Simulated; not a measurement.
# EuSb, relaxed from a wurtzite start to space group P6_3/mmc (read at 0.02 Å)

Computed with an electronic-structure code (plane waves, PAW, 420 eV cutoff): PBE+U (U_eff = 6 eV on Eu 4f), scalar-relativistic, collinear spin, Γ-centred 6×6×6 mesh, 0.05 eV Gaussian smearing; PAW files: the program's generated set soft_2.

```yaml
crystal:
  lattice:
    - [5.69747, 0.00000, 0.00000]
    - [-2.84874, 4.93415, 0.00000]
    - [0.00000, 0.00000, 6.45459]
  atoms:
    - { symbol: Eu, position: [0.66667, 0.33333, 0.06260] }
    - { symbol: Eu, position: [0.33333, 0.66667, 0.56260] }
    - { symbol: Sb, position: [0.66667, 0.33333, 0.56260] }
    - { symbol: Sb, position: [0.33333, 0.66667, 0.06260] }
```

This is a trial structure: such lanthanide and actinide compounds mostly take the rock-salt structure.

Magnetic state: ferromagnetic, site spin moments Eu 6.91 μB.

The cell above was scaled in volume, and shape and atoms were relaxed at each volume within its symmetry. Energies are counted from the cell above.

The cell is relaxed to zero pressure at this level.

| V (Å³/atom) | ΔE (meV/atom) | P from the stress (GPa) |
| --- | --- | --- |
| 43.549 | 5.61 | 1.02 |
| 44.456 | 1.37 | 0.49 |
| 45.363 | 0.00 | 0.00 |
| 46.270 | 1.22 | -0.43 |
| 47.178 | 4.78 | -0.82 |
| 48.539 | 13.98 | -1.33 |

**Question.** Do the energies and the pressures agree? Compare −ΔE/ΔV between neighbouring points (1 meV/Å³ = 0.1602 GPa) with the mean of their pressures.

**Answer.** 
| interval (Å³/atom) | −ΔE/ΔV (GPa) | mean P (GPa) |
| --- | --- | --- |
| 43.55 to 44.46 | 0.7 | 0.8 |
| 44.46 to 45.36 | 0.2 | 0.2 |
| 45.36 to 46.27 | -0.2 | -0.2 |
| 46.27 to 47.18 | -0.6 | -0.6 |
| 47.18 to 48.54 | -1.1 | -1.1 |
They differ by 0.01 GPa at most.

**Question.** What do the two routes give for V0, B0 and B0′?

**Answer.** A third-order Birch–Murnaghan fit of the energies: V0 = 45.37 Å³/atom, B0 = 23 GPa, B0′ = 4.3. A polynomial of P in ln V, with B = −dP/d ln V at P = 0: V0 = 45.37 Å³/atom, B0 = 23 GPa, B0′ = 4.2.

B0·V0 = 22.8 GPa × 45.37 Å³ = 6.46 eV/atom sets the scale: near the minimum ΔE ≈ ½ B0 V0 x², with x = V/V0 − 1, and a pressure of 0.23 GPa squeezes the volume by about 1 %. At the ends of the curve: x = −4.0 % predicts 5.2 meV/atom and the run gives 5.6; x = +7.0 % predicts 15.7 meV/atom and the run gives 14.0. The curve is steeper than the parabola on the compressed side and flatter on the expanded side: the bulk modulus rises with pressure.

No spin–orbit coupling, a notable omission for heavy elements. The run wasn't fully tested for a lower electronic state. Site moments are of spin, integrated over atomic spheres.

Timing: 6 of the runs behind this (inputs of 4 atoms) took 47 to 83 s of wall time each (median 74 s), on 2 threads of Arm Neoverse V2. Launch command: `dft run input.yaml --threads 2 --pin off --max-ram 2662MiB --backend cpu --events-out ev --progress --plain --runs-dir out`. The hosts were shared, so the times are rough. The program was a development build.
